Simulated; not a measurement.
Formation energies at 0 K from plane-wave PAW PBE, against the elements in the same set-up, with no fitted corrections:

| phase | ΔH_f (eV/atom) |
|---|---|
| Ni3Ge, Cu3Au type | -0.284 |
| Ni5Ge3, C2/c (Pearson symbol mS32) | -0.307 |

Question: Is NiGe, Pnma (Ni on 4c, Ge on 4c) stable against these phases and the elements? Estimate its formation energy too.

Answer: Its ΔH_f is -0.304 eV/atom. The lowest competing mixture is 0.80 Ni5Ge3 + 0.20 Ge (fractions of atoms) at -0.246 eV/atom, so it lies 58 meV/atom below it and is stable within this set. The full set behind this holds at least three quarters of the ordered compounds of these elements in the selection from the Crystallography Open Database that was checked; others could change the result.

Standing as an ambient phase not checked: Ni3Ge, Cu3Au type; Ni5Ge3, C2/c (Pearson symbol mS32). All cells were relaxed under the symmetry of their starts (and spin orders); stability against distortions was not tested throughout. Rows with no word on spin ran without spin polarisation. Spin–orbit coupling is left out wherever it is not named.

Potentials: the earlier of the program's two PAW sets.

Formation energies count from the lowest solids of the elements computed at the same level: ferromagnetic fcc Ni (run with spin polarisation) and diamond-type Ge.
